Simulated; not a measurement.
An input:

Input:
```yaml
crystal:
  lattice:
    - [-2.0156723477, 2.0156723477, 12.6837350476]
    - [2.0156723477, -2.0156723477, 12.6837350476]
    - [2.0156723477, 2.0156723477, -12.6837350476]
  atoms:
    - { symbol: Hf, position: [0.3253477129, 0.8253477129, 0.5] }
    - { symbol: Hf, position: [0.5753477129, 0.5753477129, 0.0] }
    - { symbol: Hf, position: [0.4246522871, 0.4246522871, 0.0] }
    - { symbol: Hf, position: [0.1746522871, 0.6746522871, 0.5] }
    - { symbol: Ga, position: [0.5007366834, 0.0007366834, 0.5] }
    - { symbol: Ga, position: [0.7507366834, 0.7507366834, 0.0] }
    - { symbol: Ga, position: [0.2492633166, 0.2492633166, 0.0] }
    - { symbol: Ga, position: [0.9992633166, 0.4992633166, 0.5] }
    - { symbol: Ga, position: [0.6615147194, 0.1615147194, 0.5] }
    - { symbol: Ga, position: [0.9115147194, 0.9115147194, 0.0] }
    - { symbol: Ga, position: [0.0884852806, 0.0884852806, 0.0] }
    - { symbol: Ga, position: [0.8384852806, 0.3384852806, 0.5] }
kpoints:
  mp_grid: { grid: [14, 14, 14] }
hamiltonian:
  xc: r2scan
  pseudopotentials: { kind: paw }
scf:
  occupations: { method: gaussian, width: 0.1 }
relax:
  f_tol: 0.01
  max_steps: 60
  cell: { stress_tol: 0.015 }
output: { eigenvalues: true }
```

Task: How many symmetry operations and irreducible k-points will the run report?

Result: 16 operations, 244 of 2744 k-points.

Task: With a cutoff of 500 eV, how many plane waves at Γ?

Result: 5263.

It took roughly 40 core-minutes on shared server cores.

Space group I4_1/amd. The workflow started from a Materials Project entry (that database holds measured and hypothetical structures alike); the Crystallography Open Database files this formula in space group No. 141, but the cells were not matched. Whether it is the stable phase at ambient conditions was not checked. The cell was relaxed with r²SCAN under the symmetry of its start; whether a distortion lowers the energy is not shown. No spin polarisation was allowed. Spin–orbit coupling is left out wherever it is not named.

Potentials: the later of the program's two PAW sets.

The program is a plane-wave DFT code.
